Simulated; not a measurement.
C2N:
```yaml
crystal:
  lattice:
    - [8.32089, 0.00000, 0.00000]
    - [-4.16044, 7.20610, 0.00000]
    - [0.00000, 0.00000, 26.00000]
  atoms:
    - { symbol: C, position: [0.50657, 0.66502, 0.50000] }
    - { symbol: C, position: [0.50657, 0.84156, 0.50000] }
    - { symbol: C, position: [0.33498, 0.84156, 0.50000] }
    - { symbol: C, position: [0.15844, 0.66502, 0.50000] }
    - { symbol: C, position: [0.15844, 0.49343, 0.50000] }
    - { symbol: C, position: [0.33498, 0.49343, 0.50000] }
    - { symbol: C, position: [0.84156, 0.33498, 0.50000] }
    - { symbol: C, position: [0.84156, 0.50657, 0.50000] }
    - { symbol: C, position: [0.66502, 0.50657, 0.50000] }
    - { symbol: C, position: [0.49343, 0.33498, 0.50000] }
    - { symbol: C, position: [0.49343, 0.15844, 0.50000] }
    - { symbol: C, position: [0.66502, 0.15844, 0.50000] }
    - { symbol: N, position: [0.33099, 0.00000, 0.50000] }
    - { symbol: N, position: [0.33099, 0.33099, 0.50000] }
    - { symbol: N, position: [0.00000, 0.33099, 0.50000] }
    - { symbol: N, position: [0.66901, 0.00000, 0.50000] }
    - { symbol: N, position: [0.66901, 0.66901, 0.50000] }
    - { symbol: N, position: [0.00000, 0.66901, 0.50000] }
```
Free-standing layer in the xy plane with vacuum along z and no interaction between images.

In-plane strain on the PBE-relaxed layer, atoms relaxed; the unnamed program at the PBE level (PAW). Band edges on the k-mesh, from the upper vacuum level. Strained cells keep their symmetry and size, so buckling under compression is not allowed; words on stability below refer to the unstrained layer.

```
strain x / y (%)  ΔE (meV/atom)  tension xx (N/m)  tension yy (N/m)  VBM (eV)  CBM (eV)
----------------  -------------  ----------------  ----------------  --------  --------
-4 / -4                    74.0             -9.69             -9.69     -5.87     -4.35
-2 / -2                    17.7             -4.44             -4.44     -6.02     -4.37
-1 / 0                      1.7             -1.64             -0.45     -6.07     -4.38
0 / 0                       0.0              0.00              0.00     -6.10     -4.39
1 / 0                       1.6              1.55              0.43     -6.11     -4.40
2 / 2                      16.1              3.72              3.72     -6.16     -4.45
4 / 4                      61.7              6.79              6.79     -6.12     -4.51
```

Space group P6/mmm (holey C2N-type). The layer was typed in or built on a layer type; whether it exists free-standing was not checked. It is flat by the symmetry kept. The PBE relaxation kept the symmetry of its start; its stability against distortions is not shown here.

Potentials: the later of the program's two PAW sets.

Edges and masses are those of Kohn–Sham bands, whose gap is no quasiparticle gap.
